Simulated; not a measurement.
Screening note. Surface loss at microwave frequencies, Drude damping in the near infrared and electronic heat conduction all follow from the resistivity and the plasma energy of a metal.

bcc W serves as the reference. Frequency 100 GHz, photon energy 1.0 eV, T = 300 K, Lorenz number 2.44×10⁻⁸ WΩ/K². All rows are cubic metals, run without spin polarisation.

Where the numbers come from: resistivity, plasma energy, N(E_F): PBEsol, Boltzmann equation with harmonic phonons, 300 K, mean over directions.

Spin–orbit coupling is left out unless named.

Definitions used: R_s = √(πfμ₀ρ) = 6.283 mΩ × √(f ρ); ħγ = ħε₀ω_p²ρ = 0.1345 meV × (ħω_p)² ρ; quality = ω/γ; κ_e = L₀T/ρ = 732/ρ.

| crystal | ρ (μΩ·cm) | ħω_p (eV) | N(E_F) (states/eV/atom) | surface resistance (mΩ) | damping ħγ (meV) | Drude quality | electronic κ (W/(m·K)) |
|---|---|---|---|---|---|---|---|
| fcc Rh | 4.3 | 10.1 | 1.23 | 130 | 59.0 | 17 | 170 |
| fcc Al | 2.3 | 12.4 | 0.40 | 95 | 47.6 | 21 | 320 |
| fcc Ag | 1.6 | 9.2 | 0.26 | 79 | 18.2 | 30 | 460 |
| bcc W, reference | 5.1 | 7.9 | 0.44 | 140 | 42.8 | 23 | 140 |
| fcc Pt | 7.5 | 9.0 | 2.03 | 170 | 81.7 | 12 | 98 |
| TaC (rock salt) | 15 | 8.3 | 0.31 | 240 | 139 | 7.2 | 49 |

Check the column «Drude quality» against the rules: one row is wrong. Find and correct it.

The row of fcc Ag shows 30. From its own inputs, Drude quality: 1000/18.2 = 55. The other rows agree with the rules.

With the correction: Ranking by Drude quality, highest first: fcc Ag (55 ± 10), bcc W (23 ± 4.4) ≈ fcc Al (21 ± 3.9) ≈ fcc Rh (17 ± 3.2), fcc Pt (12 ± 2.3), TaC (7.2 ± 1.4). The ± follows from allowances picked for this note (resistivity 12 %, plasma energy 4 %, 12 % for the model), carried to first order and added in quadrature; ≈ joins neighbours closer than their two ± added in quadrature. 1 of the 5 others clearly beat the reference on this figure.

Only phonon scattering is included, so films lose more. Interband absorption, often the larger optical loss, is outside the Drude quality. Resistivities move by up to 12 % from half the mesh. The rows are a sample of cubic metals; oxides, V to Ni (no spin in these runs) and Tl, Pb, Bi were not drawn. Limits of the draw: cubic metals without O, V to Ni, Tl, Pb or Bi. As a rule kept out of such tables: 4f compounds, open-shell compounds run without a Hubbard term, cells found unstable in the tests at hand, cells close to a higher symmetry, and runs set to a pressure or over 12 % in volume from the crystal's fullest run.
